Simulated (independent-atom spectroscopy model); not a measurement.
# X-ray reflectivity of HfN / Co / CdTe / SiC

Model calculation of the specular X-ray reflectivity by Parratt recursion with Névot-Croce roughness and Henke factors; no beam divergence or background; θ is the grazing angle of incidence, not 2θ. Photon energy 8047.8 eV; layers from the top.

| layer | density (g/cm³) | thickness (nm) | roughness of its top (nm) |
| --- | --- | --- | --- |
| HfN | 12.43 | 37.7 | 0.23 |
| Co | 8.55 | 2.86 | 0.84 |
| CdTe | 5.15 | 12.4 | 0.5 |
| SiC | 3.21 | substrate | 0.22 |

| θ (°) | log₁₀ R |
| --- | --- |
| 0.07 | -0.01 |
| 0.09 | -0.01 |
| 0.11 | -0.02 |
| 0.13 | -0.02 |
| 0.15 | -0.02 |
| 0.17 | -0.03 |
| 0.19 | -0.03 |
| 0.21 | -0.03 |
| 0.23 | -0.04 |
| 0.25 | -0.04 |
| 0.27 | -0.05 |
| 0.29 | -0.05 |
| 0.31 | -0.06 |
| 0.33 | -0.07 |
| 0.35 | -0.08 |
| 0.37 | -0.09 |
| 0.39 | -0.11 |
| 0.41 | -0.15 |
| 0.43 | -0.21 |
| 0.45 | -0.39 |
| 0.47 | -0.57 |
| 0.49 | -0.83 |
| 0.51 | -0.93 |
| 0.53 | -0.98 |
| 0.55 | -1.27 |
| 0.57 | -1.32 |
| 0.59 | -1.28 |
| 0.61 | -1.42 |
| 0.63 | -1.66 |
| 0.65 | -1.66 |
| 0.67 | -1.58 |
| 0.69 | -1.69 |
| 0.71 | -1.96 |
| 0.73 | -1.95 |
| 0.75 | -1.84 |
| 0.77 | -1.94 |
| 0.79 | -2.16 |
| 0.81 | -2.16 |
| 0.83 | -2.11 |
| 0.85 | -2.20 |
| 0.87 | -2.31 |
| 0.89 | -2.32 |
| 0.91 | -2.34 |
| 0.93 | -2.41 |
| 0.95 | -2.46 |
| 0.97 | -2.49 |
| 0.99 | -2.56 |
| 1.01 | -2.58 |
| 1.03 | -2.55 |
| 1.05 | -2.63 |
| 1.07 | -2.80 |
| 1.09 | -2.80 |
| 1.11 | -2.66 |
| 1.13 | -2.67 |
| 1.15 | -2.91 |
| 1.17 | -3.07 |
| 1.19 | -2.88 |
| 1.21 | -2.79 |
| 1.23 | -2.90 |
| 1.25 | -3.10 |

The reflectivity stays below one half from 0.45° on. Away from its ends the grid shows 7 minima deeper than 0.02 in log₁₀ R, and log₁₀ R is -3.1 at 1.25°.
